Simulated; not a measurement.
Formation energies at 0 K from LDA (plane waves, PAW), against the elements in the same set-up, with no fitted corrections:

```
phase                            ΔH_f (eV/atom)
-------------------------------  --------------
AgAu, R-3m (Ag on 3a, Au on 3b)          -0.046
AgAu3, Cu3Au type                        -0.046
```

Problem. Is Ag3Au, Cu3Au type stable against these phases and the elements? Estimate its formation energy too.

Solution. Its ΔH_f is -0.046 eV/atom. The lowest competing mixture is 0.50 AgAu + 0.50 Ag (fractions of atoms) at -0.023 eV/atom, so it lies 23 meV/atom below it and is stable within this set. The full set behind this holds at least three quarters of the ordered compounds of these elements in the selection from the Crystallography Open Database that was checked; others could change the result.

Standing as an ambient phase not checked: Ag3Au, Cu3Au type; AgAu, R-3m (Ag on 3a, Au on 3b); AgAu3, Cu3Au type. Perhaps ordered models of mixed-site phases: AgAu, R-3m (Ag on 3a, Au on 3b). All cells were relaxed under the symmetry of their starts (and spin orders); stability against distortions was not tested throughout. Rows with no word on spin ran without spin polarisation. Spin–orbit coupling is left out wherever it is not named.

Potentials: the later of the program's two PAW sets.

Formation energies count from the lowest solids of the elements computed at the same level, not from gases.
